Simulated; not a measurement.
# Electric field gradients in La₂P₃H₇O₁₁

The cell is a computed structure from the Materials Project (it need not be an observed phase), atoms as given.

Space group P-1 (No. 2); a = 8.1495, b = 8.8380, c = 9.6380 Å, α = 63.02°, β = 67.33°, γ = 72.11°.

```csv
site,Wyckoff,site symmetry,x,y,z
La1,2i,1,0.4026,0.4418,0.3522
La2,2i,1,0.1625,0.7586,0.0024
H5,2i,1,0.6724,0.1138,0.4744
H6,2i,1,0.4750,0.0786,0.5693
H7,2i,1,0.7160,0.8274,0.8534
H8,2i,1,0.6280,0.9568,0.2069
H9,2i,1,0.9474,0.0923,0.5957
H11,2i,1,0.4226,0.1354,0.8683
H13,2i,1,0.0329,0.6269,0.6613
P19,2i,1,0.0162,0.1725,0.6551
P21,2i,1,0.8338,0.4695,0.2595
P23,2i,1,0.6059,0.7069,0.9009
O25,2i,1,0.4790,0.7795,0.7906
O26,2i,1,0.9606,0.9624,0.1780
O27,2i,1,0.2199,0.6516,0.7855
O28,2i,1,0.9096,0.6252,0.1159
O29,2i,1,0.3351,0.4785,0.6138
O30,2i,1,0.4940,0.6717,0.0795
O31,2i,1,0.8061,0.7744,0.4708
O32,2i,1,0.6416,0.9567,0.1026
O33,2i,1,0.4428,0.8431,0.4623
O37,2i,1,0.2722,0.4516,0.1330
O38,2i,1,0.1319,0.6780,0.3133
```

One atom of each set is listed.

Method: Kohn–Sham DFT, PBE, plane waves and PAW, scalar-relativistic, 420 eV cutoff, Γ-centred 4×3×3 k-points, Fermi–Dirac smearing 0.02 eV.

C_Q = eQV_zz/h, which is 24.18 MHz for Q = 1 b and V_zz = 10²¹ V/m²; η = (V_xx − V_yy)/V_zz. ν_Q = 3|C_Q|/[2I(2I − 1)].

La-139: I = 7/2, Q = 206.0 mb; ²H: I = 1, Q = 2.858 mb; 17O: I = 5/2, Q = -25.58 mb. Quadrupole moments are those of Pyykkö's year-2017 table.

```
site  atoms                                          first shell  C_Q (MHz)     η  ν_Q (MHz)
 La1      2                                   9 O at 2.48–2.86 Å      -41.0  0.46       2.93
 La2      2                                   9 O at 2.33–2.97 Å       35.3  0.98       2.52
  H5      2                                        1 O at 0.97 Å      0.284  0.11      0.426
  H6      2                    1 O at 0.98 Å; also 1 O at 2.34 Å      0.272  0.13      0.408
  H7      2                                        1 P at 1.41 Å      0.117  0.01      0.175
  H8      2               1 O at 0.97 Å; also 2 O at 2.23–2.27 Å      0.300  0.15      0.450
  H9      2                                        1 P at 1.41 Å      0.115  0.01      0.173
 H11      2                    1 O at 0.98 Å; also 1 O at 2.32 Å      0.272  0.13      0.408
 H13      2                                        1 P at 1.40 Å      0.118  0.01      0.177
 O25      2              1 P at 1.56 Å; also 2 La at 2.60–2.63 Å      -4.36  0.14      0.653
 O26      2              1 P at 1.55 Å; also 2 La at 2.46–2.76 Å      -4.84  0.30      0.725
 O27      2              1 P at 1.54 Å; also 2 La at 2.50–2.86 Å      -4.70  0.20      0.705
 O28      2                   1 P at 1.53 Å; also 1 La at 2.33 Å      -4.95  0.19      0.743
 O29      2              1 P at 1.56 Å; also 2 La at 2.52–2.62 Å      -4.59  0.42      0.689
 O30      2              1 P at 1.54 Å; also 2 La at 2.48–2.86 Å      -4.88  0.17      0.732
 O31      2                   1 P at 1.53 Å; also 1 La at 2.50 Å      -4.98  0.16      0.748
 O32      2  2 H at 0.97–0.98 Å, angle 103°; also 1 La at 2.97 Å       10.4  0.66       1.56
 O33      2  2 H at 0.97–0.98 Å, angle 106°; also 1 La at 2.61 Å       9.28  0.81       1.39
 O37      2              1 P at 1.54 Å; also 2 La at 2.45–2.67 Å      -4.80  0.25      0.720
 O38      2              1 P at 1.55 Å; also 2 La at 2.54–2.67 Å      -5.00  0.28      0.750
```

At H7, H9, H13, O25, O26 and O27 and others V_zz points along its bond to P (within 6°) in each case. At H5, H6, H8 and H11 V_zz points along its bond to O (within 2°) in each case. At O32 V_zz stands upright on the plane of its two bonds (within 2°).

P has no stable isotope with a ground-state quadrupole moment in the table, so these sites are left out.

The largest force is 0.4 eV/Å, so the atoms aren't at the calculated equilibrium and relaxing them would move these values. Without spin–orbit coupling (the program notes it for La) the gradients can shift by some per cent, and by up to a factor of two, as the program warns. The lattice is static: at room temperature water may turn and average the couplings of its hydrogen. Where η is near 1 the sign of V_zz means little.

Cost: a run of the calculation behind this (46 atoms in its input) took 3.5 min of wall time on one thread of Intel Xeon at 2.7 GHz, with a peak memory of 1.7 GiB. Command: `dft run input.yaml --threads 1 --pin off --max-ram 3072MiB --backend cpu --events-out ev --progress --plain --runs-dir out`. The host was shared with other jobs. The program was a development build.
